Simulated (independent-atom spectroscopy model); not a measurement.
**Microprobe k-ratios of TbS₂**

Material: TbS₂, density 6.077 g/cm³ (from a DFT-relaxed cell). k-ratios are calculated against notional pure-element standards by Monte Carlo with 8000 tracks; absorption is included, secondary fluorescence is not, and H to Be give no line.

Input settings:

```yaml
task: "epma"
elements: ["Tb", "S"]
counts: [1, 2]
density: 6.077   # g/cm^3
beam_energy: 25.0   # keV
take_off_angle: 40   # deg
```

Beam 25 keV at normal incidence, take-off angle 40°.

```
 line  mass share (%)  k-ratio  k / mass fraction  escaping fraction  mean depth (nm)
Tb Lα            71.2    0.650               0.91               0.90              570
 S Kα            28.8    0.158               0.55               0.40              670
```

Run: 1.2 s of CPU time on 1 thread of Intel(R) Xeon(R) Processor @ 2.60GHz (shared host), peak memory 0.87 GiB. The time includes the standards where they had not yet been cached.
